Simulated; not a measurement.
Pt$_{3}$W (Cu3Au type, space group No. 221) at seven volumes, plane-wave PAW PBEsol, scaled uniformly. One row is withheld.

```csv
V (Å³/atom),P (GPa)
13.733,36.55
14.186,22.14
14.639,10.08
15.092,0.00
15.544,?
15.997,-15.44
16.450,-21.27
```

Q: Fit the shown pressures and predict the withheld one.

A: Third-order Birch–Murnaghan: P = (3/2)B₀(x^(7/2) − x^(5/2))[1 + (3/4)(B′ − 4)(x − 1)] with x = (V₀/V)^(2/3). Least squares on the six rows gives V₀ = 15.092 Å³/atom, B₀ = 306.1 GPa, B′ = 4.98. At V = 15.544, x = 0.9805 and P = -8.39 GPa. The run itself gave -8.42 GPa.

Space group Pm-3m (Cu3Au type). A made-up cell: these elements were put on the sites of a structure type; neither database checked (COD, Materials Project) lists it. Whether it is the stable phase at ambient conditions was not checked. Symmetry was held in the PBEsol relaxation; whether a distortion lowers the energy is not shown. The run is not spin-polarised. Scalar-relativistic: spin–orbit coupling is off unless named, which matters more the heavier the elements.

Potentials: the earlier of the program's two PAW sets. The files were generated under PBE; for other functionals the program regenerates the frozen cores, and for LDA and PBEsol the local potential too.
